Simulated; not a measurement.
# Polymorphs of TiIn₂

Theory: DFT PBE, scalar-relativistic, plane waves, PAW. All cells share a 420 eV cutoff and Γ-centred k meshes spaced at most about 0.3 Å⁻¹ (about 0.25 or finer for metals, 2π included). Spin is collinear in cells that carry moments; the others ran without spin or lost their moments.

Energies over the elements count from the elements' standard structures at the same level, with no fitted energy shifts.

Temperature and zero-point effects are left out. Only the structures computed here compete, so a lower one can exist. For metals, differences of a few meV/atom aren't resolved. The magnetic state reached may not be the lowest.

Invented guesses were relaxed alike, and ends that match in structure, energy and magnetic state were merged. ΔE counts from the first row. Coordination counts all near atoms (those within 1.25 times the shortest distance at each site; a plus sign parts nearer from farther groups). The ends were matched against large subsets of the Crystallography Open Database and the Materials Project, so a missing match doesn't prove that a structure is unreported.

```csv
#,reached from,type and space group,atoms,Å³/atom,coordination,ΔE (meV/atom),gap on mesh (eV),moments,in databases,checks
1,FeSi2 type (P4/mmm),P4/mmm (No. 123),3,22.1,"Ti 12, In 9",0,0.00,none,no match,no imaginary mode on a 2×2×1 q mesh
2,"Co2B type (I4/mcm), changed on relaxing",P4/mmm (No. 123),3,25.0,"Ti 10, In 6+4",3,0.00,"parallel, 0.5 μB",no match,-
3,MoSi2 (C11b) type (I4/mmm),I4/mmm (No. 139),3,21.7,"Ti 12, In 12",88,0.00,none,no match,-
4,EuSi2 type (P6/mmm),P6/mmm (No. 191),3,21.4,"Ti 14, In 11",154,0.00,"parallel, 0.8 μB",no match,-
5,random cell,"fluorite, Fm-3m (No. 225)",3,24.7,"Ti 8, In 4+6",295,0.00,none,no match,-
```

The first two are tied within the noise. The first: Space group P4/mmm (No. 123), tetragonal, a = 3.054 Å, c = 7.112 Å. Ti is surrounded by 8 In at 3.01 Å and 4 Ti at 3.05 Å; In is surrounded by 5 In at 2.92–3.05 Å and 4 Ti at 3.01 Å. Its energy over the elements is −0.07 eV/atom. A negative formation energy is needed for stability but isn't enough: competing phases decide. An observed structure of this formula, if there is one, may be missing.

```cif
data_structure
_symmetry_space_group_name_H-M 'P4/mmm'
_symmetry_Int_Tables_number 123
_cell_length_a 3.0539
_cell_length_b 3.0539
_cell_length_c 7.1123
_cell_angle_alpha 90.000
_cell_angle_beta 90.000
_cell_angle_gamma 90.000
_cell_volume 66.33
loop_
_atom_site_label
_atom_site_type_symbol
_atom_site_symmetry_multiplicity
_atom_site_Wyckoff_symbol
_atom_site_fract_x
_atom_site_fract_y
_atom_site_fract_z
_atom_site_occupancy
Ti1 Ti 1 a 0.00000 0.00000 0.00000 1
In1 In 2 h 0.50000 0.50000 0.29446 1
```

The second: Space group P4/mmm (No. 123), tetragonal, a = 5.008 Å, c = 2.990 Å. Ti is surrounded by 8 In at 2.92 Å and 2 Ti at 2.99 Å; around In lie 4 Ti at 2.92 Å, 2 In at 2.99 Å and 4 In at 3.54 Å. Counting all near atoms, the first has Ti 12, In 9 and the second has Ti 10, In 6+4. Shaken at random and relaxed again, row 1 came back. Cells without such a test can be saddle points. Some types were kept out of the candidates beforehand, so the set may lack a known form.
